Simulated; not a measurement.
**Formation energy of CsCl-type AcSb**

The computed numbers are results of r²SCAN, scalar-relativistic (no spin polarisation) in a plane-wave PAW code at 600 eV, 8×8×8 k-mesh, Gaussian smearing of 0.05 eV. The datasets are the program's generated set soft_2.

This is a trial structure made by placing the elements on a prototype's sites, so it needn't be the stable form.

Symmetry: Pm-3m, No. 221, cubic system. Conventional cell: a = 4.103 Å, b = 4.103 Å, c = 4.103 Å, α = 90.00°, β = 90.00°, γ = 90.00°. Around Ac (site symmetry m-3m) lie 8 Sb at 3.55 Å. Around Sb (site symmetry m-3m) lie 8 Ac at 3.55 Å. (Neighbours are counted to 15 % beyond the shortest distance.)

The elements were computed in their standard states with the same datasets, cutoff and functional (metals past bismuth relaxed, though not below 94.5 % of their measured volumes, the rest of the way estimated from pressure and bulk modulus). Total energies depend on the potentials used, so only differences within one code and one set of settings carry meaning.

Energy of the relaxed cell (2 atoms, smearing extrapolated to zero): -22544.217 eV. Elements, in eV/atom: Ac -16042.717, Sb -6499.126.

What is the formation energy?

[-22544.217 − (1 × -16042.717 + 1 × -6499.126)] / 2 = -1.19 eV/atom, or -115 kJ per mole of atoms.

The value is for 0 K, without zero-point energy. A negative value shows stability against the elements alone, not against other compounds or structures.

Bader charges against formal ones: Ac +1.66 (+3), Sb −1.66 (−3). The cations give up 55 % of the formal charge; Bader charges stay under formal ones because the anions' density reaches into the cations' basins, the more so the higher the formal charge and the softer the anion.

Formal charges Ac³⁺, Sb³⁻ balance and leave closed shells on every ion, yet the run finds no gap: the anions' valence bands overlap the cations' empty bands by 0.2 eV on the mesh. Semilocal functionals make gaps too small, by up to about 1 eV in such compounds, so the real crystal may have a narrow gap or be a semimetal.

No spin–orbit coupling, a notable omission for heavy elements.

Timing: 6 of the runs behind this (r2SCAN single point; inputs of 2 atoms) needed 7.6 to 29 s of wall time each (median 8 s), on 2 threads of Arm Neoverse V1. Launch command: `dft run input.yaml --threads 2 --pin off --max-ram 3072MiB --backend cpu --events-out ev --progress --plain --runs-dir out`. The hosts were shared, so the times are rough. The program was a development build.
